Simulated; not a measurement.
Input deck for the program, then the block of the output on the nuclei.

The cell is a computed structure from the Materials Project (it need not be an observed phase), atoms as given.

```yaml
crystal:
  lattice:
    - [3.587907, 0.0, 0.0]
    - [0.0, 5.398711, 0.0]
    - [-2.372404, 0.0, 21.485177]
  atoms:
    - { symbol: Na, position: [0.309089, 0.701007, 0.797694] }
    - { symbol: Na, position: [0.690911, 0.201007, 0.702306] }
    - { symbol: Na, position: [0.690911, 0.298993, 0.202306] }
    - { symbol: Na, position: [0.309089, 0.798993, 0.297694] }
    - { symbol: C, position: [0.760753, 0.502874, 0.576417] }
    - { symbol: C, position: [0.239247, 0.002874, 0.923583] }
    - { symbol: C, position: [0.239247, 0.497126, 0.423583] }
    - { symbol: C, position: [0.760753, 0.997126, 0.076417] }
    - { symbol: C, position: [0.113815, 0.709263, 0.660662] }
    - { symbol: C, position: [0.886185, 0.209263, 0.839338] }
    - { symbol: C, position: [0.886185, 0.290737, 0.339338] }
    - { symbol: C, position: [0.113815, 0.790737, 0.160662] }
    - { symbol: "N", position: [0.915961, 0.68823, 0.599167] }
    - { symbol: "N", position: [0.084039, 0.18823, 0.900833] }
    - { symbol: "N", position: [0.084039, 0.31177, 0.400833] }
    - { symbol: "N", position: [0.915961, 0.81177, 0.099167] }
    - { symbol: O, position: [0.598116, 0.332558, 0.552388] }
    - { symbol: O, position: [0.401884, 0.832558, 0.947612] }
    - { symbol: O, position: [0.401884, 0.667442, 0.447612] }
    - { symbol: O, position: [0.598116, 0.167442, 0.052388] }
    - { symbol: O, position: [0.186175, 0.925634, 0.679994] }
    - { symbol: O, position: [0.813825, 0.425634, 0.820006] }
    - { symbol: O, position: [0.813825, 0.074366, 0.320006] }
    - { symbol: O, position: [0.186175, 0.574366, 0.179994] }
    - { symbol: O, position: [0.193672, 0.509581, 0.690549] }
    - { symbol: O, position: [0.806328, 0.009581, 0.809451] }
    - { symbol: O, position: [0.806328, 0.490419, 0.309451] }
    - { symbol: O, position: [0.193672, 0.990419, 0.190549] }
kpoints:
  mp_grid: { grid: [6, 4, 1] }
scf:
  occupations: { method: fermi_dirac, width: 0.02 }
hamiltonian:
  xc: r2scan
  pseudopotentials: { kind: paw }
output:
  forces: true
  stress: true
  populations: true
  efg:
    quadrupole_moments_barn: { Na: 0.104, "N": 0.02044, O: -0.02558 }
    contact_densities: true
  write_density: true
  write_potential: true
  elf: true
  volumetric_format: npy
```

```sh
dft run input.yaml --threads 1 --pin off --max-ram 2560MiB --backend cpu --events-out ev --progress --plain --runs-dir out
```

Of the output, the block on the nuclei alone is shown; the set-up, the SCF iterations, energies, forces and stress are cut. One atom of each set with nearly equal values is shown.

```
--- PAW observables at the nuclei: V_zz in 10²¹ V/m², potentials from the cell's mean, atoms counted from 1 ---
  atom   1  Na V_zz =    +0.869375   η = 0.1724   by run symmetry: allowed   C_q = +2.1862 MHz
            electrostatic potential = -974.744867 V   contact ρ = 5892.217367 e/Å³
  atom   5  C  V_zz =    -3.810909   η = 0.3210   by run symmetry: allowed
            electrostatic potential = -404.804113 V   contact ρ = 867.039219 e/Å³
  atom   9  C  V_zz =    -2.660286   η = 0.8979   by run symmetry: allowed
            electrostatic potential = -403.726871 V   contact ρ = 864.981718 e/Å³
  atom  13  N  V_zz =    +6.266730   η = 0.2026   by run symmetry: allowed   C_q = +3.0973 MHz
            electrostatic potential = -506.363823 V   contact ρ = 1409.983713 e/Å³
  atom  17  O  V_zz =    +6.403194   η = 0.6188   by run symmetry: allowed   C_q = -3.9605 MHz
            electrostatic potential = -614.001564 V   contact ρ = 2154.937555 e/Å³
  atom  21  O  V_zz =   -13.863514   η = 0.6343   by run symmetry: allowed   C_q = +8.5749 MHz
            electrostatic potential = -615.842289 V   contact ρ = 2151.788457 e/Å³
  atom  25  O  V_zz =   -13.373012   η = 0.7943   by run symmetry: allowed   C_q = +8.2715 MHz
            electrostatic potential = -615.785049 V   contact ρ = 2151.858421 e/Å³
```

Hardware: 1 thread of Arm Neoverse V2 (aarch64; 8 cores open to the job, memory cap 2.5 GiB, no GPU), a shared host with a load of 0.7 a core. Wall time 2 min, CPU time 2 min, peak memory 1.6 GiB.

At this cell the principal stresses reach 6 GPa in size with r2SCAN, which can matter for small gradients. The largest force is 1.5 eV/Å, so the atoms aren't at the calculated equilibrium and relaxing them would move these values.
